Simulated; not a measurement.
TiO$_{2}$ in space group Pnma (No. 62; Ti on 4c, O on 4c, O on 4c), plane-wave PAW r²SCAN. The conduction-band minimum lies at Γ, with 1 equivalent valley. Second derivatives d²E/dk² of the lowest band at one valley (eV·Å²), along Cartesian directions:

```tsv
direction	d²E/dk²
[100]	3.814
[010]	5.682
[001]	0.5729
[110]	4.749
[101]	2.194
[011]	3.131
```

### Question
Find the principal effective masses, the density-of-states mass and the conductivity mass.

### Answer
Off-diagonal terms follow from H_xy = H[110] − (H_xx + H_yy)/2, and m*/mₑ = 7.620 eV·Å² over each eigenvalue: 1.3, 2.0, 13. One valley's DOS mass (m₁m₂m₃)^(1/3) = 3.3, conductivity mass 3/(Σ 1/mᵢ) = 2.3 mₑ.

### Question
What effective density of states Nc follows at 300 K for parabolic valleys?

### Answer
Nc = 2.509e19 × 1 × (3.3)^(3/2) ≈ 1.5e20 cm⁻³.

The first step of the workflow began from a Materials Project structure, measured or hypothetical; the Crystallography Open Database files this formula in space group No. 62, but the cells were not matched. It is not the phase usual at ambient conditions (space group No. 61, 136, 141). The r²SCAN relaxation kept the symmetry of its start; whether a distortion lowers the energy is not shown. No spin polarisation was allowed.

Potentials: the later of the program's two PAW sets.

Edges and masses are those of Kohn–Sham bands, whose gap is no quasiparticle gap.
